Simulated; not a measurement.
VSb2Te4:
```yaml
crystal:
  lattice:
    - [4.25352, 0.00000, 0.00000]
    - [-2.12676, 3.68366, 0.00000]
    - [0.00000, 0.00000, 47.00000]
  atoms:
    - { symbol: Te, position: [0.00000, 0.00000, 0.61234] }
    - { symbol: Sb, position: [0.66667, 0.33333, 0.42358] }
    - { symbol: Te, position: [0.66667, 0.33333, 0.53096] }
    - { symbol: Sb, position: [0.33333, 0.66667, 0.57642] }
    - { symbol: Te, position: [0.33333, 0.66667, 0.46904] }
    - { symbol: V, position: [0.00000, 0.00000, 0.50000] }
    - { symbol: Te, position: [0.00000, 0.00000, 0.38766] }
```
The run is spin-polarised; directions of the spins, atom by atom: 0 0 0 0 0 ↑ 0.
Free-standing layer in the xy plane with vacuum along z and no interaction between images.

Relaxed with PBE. Special points in fractions of this cell's reciprocal vectors: Γ (0.000, 0.000, 0.000); M (0.500, 0.000, 0.000); K (0.333, 0.333, 0.000).

Question: List the band energies nearest the Fermi level at these points for the unnamed program at the PBE level (PAW).

Answer: In eV from the Fermi level; about four levels below and three above (degenerate sets whole), none deeper than 8.9 eV; points with the same levels are listed once.

```csv
k,below,above
Γ ↑,-1.11 -0.61 -0.61 -0.29,0.08 0.20 0.20
M ↑,-1.90 -0.81 -0.36 -0.31,0.31 0.65 0.82
K ↑,-2.05 -2.05 -0.61 -0.22 -0.22,0.80 0.80 1.15
Γ ↓,-1.76 -1.22 -1.22 -1.11,0.16 0.35 0.35
M ↓,-2.33 -2.14 -2.10 -1.84,0.37 0.91 0.94
K ↓,-2.92 -2.92 -2.39 -1.80 -1.80,1.07 1.11 1.11
```

Space group P-3m1 (MnBi2Te4-type). The layer was typed in or built on a layer type; whether it exists free-standing was not checked. Symmetry was held in the PBE relaxation; its stability against distortions is not shown here. Magnetic state: ferromagnetic, the only order run, not a proven ground state. The cell computed holds one magnetic atom, so no antiferromagnetic order was within reach. No Hubbard U is applied. Scalar-relativistic: spin–orbit coupling is off unless named, which matters more the heavier the elements.

Potentials: the later of the program's two PAW sets.
